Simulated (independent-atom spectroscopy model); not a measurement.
X-ray reflectivity of Cu / MgO

Model calculation of the specular X-ray reflectivity by Parratt recursion with Névot-Croce roughness and Henke factors; no beam divergence or background; θ is the grazing angle of incidence, not 2θ. Photon energy 8047.8 eV; layers from the top.

```tsv
layer	density (g/cm³)	thickness (nm)	roughness of its top (nm)
Cu	8.44	2.59	0.37
MgO	3.58	substrate	0.85
```

```
θ (°)  log₁₀ R
  0.1    -0.01
 0.15    -0.01
  0.2    -0.01
 0.25    -0.02
  0.3    -0.48
 0.35    -0.80
  0.4    -1.03
 0.45    -1.21
  0.5    -1.36
 0.55    -1.51
  0.6    -1.65
 0.65    -1.78
  0.7    -1.91
 0.75    -2.03
  0.8    -2.16
 0.85    -2.28
  0.9    -2.41
 0.95    -2.53
    1    -2.66
 1.05    -2.79
  1.1    -2.91
 1.15    -3.04
  1.2    -3.17
 1.25    -3.29
  1.3    -3.41
 1.35    -3.53
  1.4    -3.64
 1.45    -3.75
  1.5    -3.85
 1.55    -3.94
  1.6    -4.02
 1.65    -4.10
  1.7    -4.17
 1.75    -4.24
  1.8    -4.30
 1.85    -4.36
  1.9    -4.41
 1.95    -4.47
    2    -4.53
 2.05    -4.59
  2.1    -4.65
 2.15    -4.71
  2.2    -4.77
 2.25    -4.83
  2.3    -4.90
 2.35    -4.96
  2.4    -5.03
 2.45    -5.09
  2.5    -5.16
 2.55    -5.22
```

The reflectivity stays below one half from 0.3° on. Away from its ends the grid shows no minima deeper than 0.02 in log₁₀ R, and log₁₀ R is -5.2 at 2.55°.
